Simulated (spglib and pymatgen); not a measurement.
## PbI2: one structure

A powder of PbI$_{2}$ is hexagonal.

Simulated powder pattern, Cu Kα1, λ = 1.54056 Å (kinematic, ideal powder, no thermal factors, no anomalous dispersion; the 18 strongest lines at most, above 1 %, up to 2θ = 90°):

```json
[
 {"2θ (°)": "12.15", "I/Imax (%)": "62"},
 {"2θ (°)": "23.04", "I/Imax (%)": "40"},
 {"2θ (°)": "25.39", "I/Imax (%)": "90"},
 {"2θ (°)": "28.91", "I/Imax (%)": "100"},
 {"2θ (°)": "33.27", "I/Imax (%)": "26"},
 {"2θ (°)": "38.22", "I/Imax (%)": "44"},
 {"2θ (°)": "38.98", "I/Imax (%)": "65"},
 {"2θ (°)": "40.98", "I/Imax (%)": "21"},
 {"2θ (°)": "43.61", "I/Imax (%)": "20"},
 {"2θ (°)": "47.09", "I/Imax (%)": "17"},
 {"2θ (°)": "49.25", "I/Imax (%)": "23"},
 {"2θ (°)": "54.85", "I/Imax (%)": "14"},
 {"2θ (°)": "55.73", "I/Imax (%)": "15"},
 {"2θ (°)": "62.73", "I/Imax (%)": "14"},
 {"2θ (°)": "64.52", "I/Imax (%)": "21"},
 {"2θ (°)": "65.25", "I/Imax (%)": "28"},
 {"2θ (°)": "70.09", "I/Imax (%)": "15"},
 {"2θ (°)": "70.60", "I/Imax (%)": "11"}
]
```

Problem. Index the lines and give the lattice centring and cell parameters.

Solution. Centring P, a = b = 4.6178 Å, c = 14.5512 Å, α = β = 90.00°, γ = 120.00°. Lines: 12.15° (0002), 23.04° (1 0 -1 1), 25.39° (1 0 -1 2), 28.91° (1 0 -1 3), 33.27° (1 0 -1 4), 38.22° (1 0 -1 5), 38.98° (1 1 -2 0), 40.98° (1 1 -2 2), 43.61° (1 0 -1 6), 47.09° (2 0 -2 2), 49.25° (2 0 -2 3), 54.85° (1 1 -2 6), 55.73° (2 0 -2 5), 62.73° (2 1 -3 2), 64.52° (2 1 -3 3), 65.25° (1 1 -2 8), 70.09° (2 1 -3 5), 70.60° (3 0 -3 0). The structure behind the pattern has space group P6₃mc (No. 186); the lines alone need not fix it.

The structure is the DFT-relaxed one (GGA, GGA+U or r2SCAN) of Materials Project entry mp-567503. (spglib and pymatgen; tolerance 0.01 Å.)
